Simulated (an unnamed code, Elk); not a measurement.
**Core-level binding energy of Se in MgSe**

```yaml
crystal:
  lattice:
    - [0.00000, 2.72550, 2.72550]
    - [2.72550, 0.00000, 2.72550]
    - [2.72550, 2.72550, 0.00000]
  atoms:
    - { symbol: Mg, position: [0.00000, 0.00000, 0.00000] }
    - { symbol: Se, position: [0.50000, 0.50000, 0.50000] }
```

The cell is entry 9008673 of the Crystallography Open Database, unrelaxed; the entry departs somewhat from later or room-temperature determinations.

Level of theory: DFT with PBEsol, scalar-relativistic, in Elk 11.2.3 (with local patches); a Γ-centred 7×7×7 k mesh, Fermi–Dirac smearing of 0.027 eV, R·Kmax = 7, lmax = 8, sphere radii Mg 2.34, Se 2.55 bohr, no spin polarisation. all-electron APW+lo with Dirac cores.

Elk's basis wasn't converged run by run; on seven test crystals its gaps without spin–orbit coupling lay within 0.04 eV of a second all-electron code.

Part or all of an electron is taken from a core state of atom 2 (Se) and put into the lowest empty bands, so the cell stays neutral. The hole repeats at 3.9 Å and is shared by both spins, which makes its energy higher than that of a spin-polarised hole, most of all for deep s shells.

| hole | ground-state level below the valence top (eV) | ΔE per electron (eV) | level below the new Fermi level (eV) | valence charge drawn into the sphere (e) |
| --- | --- | --- | --- | --- |
| 0.25 in 3d5/2 | 45.90 | 50.13 | 52.15 | 0.207 |
| 0.50 in 3d5/2 | 45.90 | 51.94 | ? | 0.421 |
| 1.00 in 3d5/2 | 45.90 | 55.36 | 62.16 | 0.842 |

Problem. What belongs in the row "0.50 in 3d5/2", column "level below the new Fermi level (eV)"?

Solution. 55.41.

Problem. What does the unnamed code give on PAW files with a hole dataset, in the same cell and mesh (cutoff 420 eV, files made under PBE, valence with spin)?

Solution. 3d 55.34 eV. For p, d and f shells these are weighted means of the spin–orbit lines, which lie above the line of higher j. The two programs treat the hole's spin and the core's relativity in different ways, so their absolute values needn't agree.

Problem. Replace the atom by Br (the equivalent core). How alike is the screening?

Solution. The sphere gains 0.932 e over the ground state, against 0.842 e of valence charge with the whole hole.

Wall time with 2 atoms in the input: unnamed code, 4.2 s, on one thread of Intel Xeon Platinum 8488C (Sapphire Rapids). Time covers all that its run computed. The hosts were shared, and the unnamed code was a development build.
